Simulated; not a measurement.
A relaxed cell of Mo2WSe6 is given with its symmetry left out. The cell was found from a structure generator's guess, not taken from experiment.

All numbers below come from DFT PBE, scalar-relativistic, plane waves, PAW. Cutoff 420 eV, Γ-centred mesh, Gaussian smearing, no spin polarisation.

```
CELL_PARAMETERS angstrom
5.75310 0.00000 0.00000
-2.87655 4.98233 0.00000
0.00000 0.00000 8.21889
ATOMIC_POSITIONS crystal
Mo 0.33333 0.66667 0.00000
Mo 0.66667 0.33333 0.00000
W 0.00000 0.00000 0.00000
Se 0.33331 0.00000 0.20332
Se 0.00000 0.33331 0.20332
Se 0.66669 0.66669 0.20332
Se 0.33331 0.00000 0.79668
Se 0.00000 0.33331 0.79668
Se 0.66669 0.66669 0.79668
```

Formation energies are uncorrected and refer to the elements' standard structures at the same level.

Question: Find its symmetry and describe it.

Answer: P-62m (No. 189). Conventional cell: a = 5.753 Å, c = 8.219 Å. Mo is surrounded by 6 Se at 2.54 Å, 3 Mo at 3.32 Å and 3 W at 3.32 Å; W is surrounded by 6 Se at 2.54 Å and 6 Mo at 3.32 Å; Se has 1 W at 2.54 Å and 2 Mo at 2.54 Å.

Question: How far does it lie from the elements in energy?

Answer: −0.644 eV/atom. It lies below the elements, which doesn't yet make it stable against other compounds or structures.

Question: Is it a metal?

Answer: No, the gap on the 6×6×4 mesh is 1.39 eV.

The last run used a 6×6×4 mesh (in the run's order of axes) for its 9-atom cell and Gaussian smearing of 0.02 eV. Weakly bound directions are ill-defined at this level, which has no dispersion term. These runs have no spin–orbit coupling, which can matter for W. Kohn–Sham gaps at this level usually fall short of measured ones. The reference form of Se is held partly by dispersion forces, which this level lacks. A structure relaxed within its symmetry needn't be a true minimum.

Run times: 4 of the runs behind this (inputs of 9 atoms; 1 unconverged or failed) lasted 47 s to 14 min of wall time each, on one thread of Intel Xeon 6975P-C (Granite Rapids). Among them: PBE single point, 47 s; PBE cell relaxation (2 runs), 60 to 94 s each. Launch command: `dft run input.yaml --threads 1 --pin off --max-ram 2560MiB --backend cpu --events-out ev --progress --plain --runs-dir out`. The times give a sense of scale, and aren't a controlled comparison. The hosts were shared, so the times are rough. The program was a development build.
